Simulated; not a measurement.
AlPt in space group P2_13 (No. 198; Al on 4a, Pt on 4a) at seven volumes, r²SCAN in a plane-wave PAW code, atoms relaxed at each in a fixed cubic cell. One row is withheld.

```json
[
 {"V (Å³/atom)": "13.200", "P (GPa)": "23.90"},
 {"V (Å³/atom)": "13.635", "P (GPa)": "14.55"},
 {"V (Å³/atom)": "14.070", "P (GPa)": "6.65"},
 {"V (Å³/atom)": "14.505", "P (GPa)": "0.00"},
 {"V (Å³/atom)": "14.940", "P (GPa)": "-5.61"},
 {"V (Å³/atom)": "15.375", "P (GPa)": "-10.33"},
 {"V (Å³/atom)": "15.810", "P (GPa)": "?"}
]
```

Problem. Fit the shown pressures and predict the withheld one.

Solution. Third-order Birch–Murnaghan: P = (3/2)B₀(x^(7/2) − x^(5/2))[1 + (3/4)(B′ − 4)(x − 1)] with x = (V₀/V)^(2/3). Least squares on the six rows gives V₀ = 14.505 Å³/atom, B₀ = 203.3 GPa, B′ = 4.67. At V = 15.810, x = 0.9442 and P = -14.33 GPa. The run itself gave -14.29 GPa.

The workflow started from a Materials Project entry (that database holds measured and hypothetical structures alike); the Crystallography Open Database copy checked does not list it. The structure is the ordered FeSi type (B20), in which Al and Pt hold separate sites. Whether it is the stable phase at ambient conditions was not checked. The cell was relaxed with r²SCAN under the symmetry of its start; whether a distortion lowers the energy is not shown. The run is not spin-polarised. Scalar-relativistic: spin–orbit coupling is off unless named, which matters more the heavier the elements.

Potentials: the earlier of the program's two PAW sets.
